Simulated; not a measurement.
Interlayer sliding in a free bilayer taken from bulk MoSe$_{2}$ (2H-MoS2 type, space group P6_3/mmc): the upper half of the atoms below is shifted in the plane.

```xyz
6
Lattice="3.3054 0.0000 0.0000 1.6527 2.8626 0.0000 0.0000 0.0000 24.8626" Properties=species:S:1:pos:R:3 pbc="T T T"
Se     1.6527     0.9542     7.4946
Mo     3.3054     1.9084     9.1508
Se     1.6527     0.9542    10.8084
Se     3.3054     1.9084    14.0542
Mo     1.6527     0.9542    15.7118
Se     3.3054     1.9084    17.3680
```

In-plane vectors a = (3.305, 0.000) Å, b = (1.653, 2.863) Å, area 9.46 Å². The shift is s times the vector a + b (length 5.725 Å), so s = 1 restores the start. Atoms relax along the normal only. γ = [E(shift) − E(0)] / area.

Method: r2SCAN+rVV10 (plane waves to 500 eV, PAW, scalar-relativistic). k mesh 11×11×1 (Γ-centred), Fermi-Dirac smearing 0.05 eV. Energies are extrapolated to zero smearing. MoSe2 is run without spin polarisation. MoSe2 was relaxed with its symmetry unable to fall. γ is measured from zero shift.

| s | γ (mJ/m²) |
|---|---|
| 0.000 | 0 |
| 0.083 | 18 |
| 0.167 | 39 |
| 0.250 | 41 |
| 0.333 | 34 |
| 0.417 | 51 |
| 0.500 | 88 |
| 0.583 | withheld |
| 0.667 | 128 |
| 0.750 | withheld |
| 0.833 | 82 |
| 0.917 | 28 |

Question: Fit a Fourier form (three harmonics of 1 − cos and sin) to the given rows and predict γ at s = 0.750.

Answer: Least squares on the 10 given rows: γ = (35.8)·[1 − cos(2πs)] + (-39.2)·sin(2πs) + (18.2)·[1 − cos(4πs)] + (15.3)·sin(4πs) + (8.0)·[1 − cos(6πs)] + (0.7)·sin(6πs), in mJ/m²; root-mean-square residual 0.8 mJ/m². At 0.750 the fit gives 120 mJ/m²; the calculation gives 117 mJ/m², so the interpolation is off by 3 (+2.6 %). 

(The slope of γ gives the shear force per area between the displaced halves; near zero shift its curvature is an elastic stiffness.)
